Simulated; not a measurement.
Molecular dynamics on a 2×2×1 supercell (16 atoms) of Ga2SbN (ordering on wurtzite), relaxed with r2SCAN. Forces come from PBEsol: a Langevin thermostat at fixed volume, 1300 K, steps of 3 fs. Classical nuclei, no spin polarisation; a few dozen steps show the first response, not equilibrium. The structure comes from a prototype and may be hypothetical.

```yaml
crystal:
  lattice:
    - [7.3815522687, 0.0, 0.0]
    - [-3.6907761344, 6.3926117841, 0.0]
    - [0.0, 0.0, 6.5164633304]
  atoms:
    - { symbol: "N", position: [0.3333333333, 0.1666666667, -0.0022950798] }
    - { symbol: Sb, position: [0.1666666667, 0.3333333333, 0.485278093] }
    - { symbol: Ga, position: [0.3333333333, 0.1666666667, 0.7012747749] }
    - { symbol: Ga, position: [0.1666666667, 0.3333333333, 0.065742212] }
    - { symbol: "N", position: [0.3333333333, 0.6666666667, -0.0022950798] }
    - { symbol: Sb, position: [0.1666666667, 0.8333333333, 0.485278093] }
    - { symbol: Ga, position: [0.3333333333, 0.6666666667, 0.7012747749] }
    - { symbol: Ga, position: [0.1666666667, 0.8333333333, 0.065742212] }
    - { symbol: "N", position: [0.8333333333, 0.1666666667, -0.0022950798] }
    - { symbol: Sb, position: [0.6666666667, 0.3333333333, 0.485278093] }
    - { symbol: Ga, position: [0.8333333333, 0.1666666667, 0.7012747749] }
    - { symbol: Ga, position: [0.6666666667, 0.3333333333, 0.065742212] }
    - { symbol: "N", position: [0.8333333333, 0.6666666667, -0.0022950798] }
    - { symbol: Sb, position: [0.6666666667, 0.8333333333, 0.485278093] }
    - { symbol: Ga, position: [0.8333333333, 0.6666666667, 0.7012747749] }
    - { symbol: Ga, position: [0.6666666667, 0.8333333333, 0.065742212] }
kpoints:
  mp_grid: { grid: [3, 3, 3] }
hamiltonian:
  xc: pbesol
scf:
  occupations: { method: fermi_dirac, width: 0.112 }
md:
  ensemble: nvt_langevin
  temperature: 1300
  timestep: 3.0
  n_steps: 20
  initial_velocities: maxwell_boltzmann
  seed: 9118
```

Run as `dft run input.yaml --threads 4 --pin off --max-ram 3686MiB --backend cpu --events-out ev --progress --plain --runs-dir out`. It ended after 7.6 min on 4 threads of Arm Neoverse N1 (shared host), load about 0.9 per core; peak host memory 1.5 GiB.

| step | t (fs) | T (K) | free energy F from step 0 (meV/atom) | kinetic energy (meV/atom) | largest force (eV/Å) |
| --- | --- | --- | --- | --- | --- |
| 0 | 0 | 1219 | 0.0 | 157.5 | 0.34 |
| 1 | 3 | 1143 | 1.1 | 147.8 | 0.42 |
| 2 | 6 | 1080 | 6.3 | 139.6 | 0.57 |
| 3 | 9 | 1247 | 15.6 | 161.2 | 0.84 |
| 4 | 12 | 1305 | 29.8 | 168.7 | 1.14 |
| 5 | 15 | 1127 | 46.7 | 145.7 | 1.42 |
| 6 | 18 | 922 | 63.2 | 119.1 | 1.70 |
| 7 | 21 | 771 | 77.1 | 99.6 | 1.95 |
| 8 | 24 | 789 | 86.6 | 102.0 | 2.15 |
| 9 | 27 | 716 | 91.6 | 92.5 | 2.31 |
| 10 | 30 | 693 | 95.0 | 89.6 | 2.46 |
| 11 | 33 | 773 | 97.8 | 100.0 | 2.61 |
| 12 | 36 | 778 | 101.0 | 100.5 | 2.76 |
| 13 | 39 | 743 | 105.6 | 96.1 | 2.89 |
| 14 | 42 | 691 | 110.2 | 89.3 | 2.96 |
| 15 | 45 | 644 | 114.0 | 83.3 | 2.96 |
| 16 | 48 | 599 | 116.0 | 77.4 | 2.92 |

The temperature goes from 1219 K to 599 K in 48 fs. The thermostat hasn't had time to restore it. The atoms start on their lattice sites with kinetic energy alone, so much of it first passes into potential energy. By the last step the atoms have moved 0.23 Å in the root mean square, the drift of the whole cell taken out, 0.41 Å at most. The job's limit cut the run after 16 of 20 steps.

Positions (Å) and forces (eV/Å) at step 16:
```
N    2.187   1.057  -0.091    -0.328  -0.242   0.818
Sb  -0.001   2.147   2.933    -0.229  -0.726   2.819
Ga   1.899   0.933   4.600    -0.822   0.626  -0.007
Ga  -0.124   2.171   0.502     0.632   0.336  -1.751
N    0.178   4.299  -0.043    -0.418  -0.230   0.393
Sb  -1.788   5.369   3.067    -0.430  -1.027  -0.005
Ga   0.030   4.154   4.588    -0.191  -0.050  -0.394
Ga  -1.703   5.340   0.261     0.399   0.373   0.294
N    5.584   0.978   0.166     0.353   0.293   1.089
Sb   3.518   2.168   3.157     1.069   0.885   0.122
Ga   5.297   0.952   4.899     0.002   0.809  -2.770
Ga   3.828   2.243   0.426    -0.909  -1.040   0.429
N    3.532   4.134   0.118     0.507   0.984  -0.941
Sb   1.670   5.497   3.103     0.532  -0.142   1.289
Ga   3.598   4.436   4.670     0.143  -0.333  -0.368
Ga   1.938   5.277   0.600    -0.308  -0.514  -1.018
```
